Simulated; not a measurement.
The relaxed structure here is a generated cell of OsC: the first start was made by placing the elements on the sites of a structure type, and the end was not matched to a known phase here, so it may be hypothetical.

One stationary structure of OsC. Space group I4/mcm (No. 140). Calculation: PBEsol (plane waves to 420 eV, PAW, scalar-relativistic).

```cif
data_C4Os4
_chemical_formula_sum 'Os4 C4'
_space_group_name_H-M_alt 'P 1'
_space_group_IT_number 1
_cell_length_a 4.69460
_cell_length_b 4.69460
_cell_length_c 4.69460
_cell_angle_alpha 109.409
_cell_angle_beta 109.409
_cell_angle_gamma 109.595
loop_
_space_group_symop_operation_xyz
  'x, y, z'
loop_
_atom_site_label
_atom_site_type_symbol
_atom_site_fract_x
_atom_site_fract_y
_atom_site_fract_z
_atom_site_occupancy
Os1 Os 0.75000 0.75000 0.00000 1
Os2 Os 0.25000 0.25000 0.00000 1
Os3 Os 0.25000 0.75000 0.50000 1
Os4 Os 0.75000 0.25000 0.50000 1
C1 C 0.19920 0.69920 0.89840 1
C2 C 0.30080 0.19920 0.50000 1
C3 C 0.69920 0.80080 0.50000 1
C4 C 0.80080 0.30080 0.10160 1
```

- Volume per atom: 9.96 Å³
- Density: 16.87 g/cm³
- Band gap: no gap (metallic)
- Density of states at the Fermi level: about 0.46 states/eV/atom (0.05 eV Fermi–Dirac broadening, 12×12×12 k-mesh)
- Shortest distances: C–Os 2.04 Å; Os–Os 2.71 Å; C–C 2.77 Å
- k-mesh: 12×12×12

Band energies at high-symmetry points (eV from the Fermi level; labels of this space group; no spin-orbit coupling), from −5 eV up to 1.6 eV:

```
point                                                                                                 energies
-----  -------------------------------------------------------------------------------------------------------
Γ                                 -5.00 -3.82 -3.05 -3.05 -1.74 -1.71 -1.71 0.25 0.28 0.28 0.74 0.74 1.10 1.45
X                 -4.41 -4.30 -4.27 -3.92 -3.03 -2.53 -2.09 -1.89 -1.79 -1.71 -1.42 -0.76 -0.71 0.24 0.98 1.49
M                                                                       -4.46 -4.46 -4.21 -4.05 0.49 0.49 0.55
Z                                                                       -4.46 -4.46 -4.21 -4.05 0.49 0.49 0.55
Z0                                                                      -4.46 -4.46 -4.21 -4.05 0.49 0.49 0.55
P                  -4.90 -4.90 -4.07 -4.07 -2.94 -2.94 -2.84 -2.84 -2.67 -2.67 -2.65 -2.65 0.73 0.73 1.19 1.19
N      -4.43 -4.43 -3.81 -3.81 -3.00 -3.00 -2.33 -2.33 -1.77 -1.77 -0.36 -0.36 -0.14 -0.14 1.35 1.35 1.57 1.57
```

The run was not spin-polarised, so magnetic order was not tested.

The run could not lose the symmetry of its start, so the end can be a saddle point.
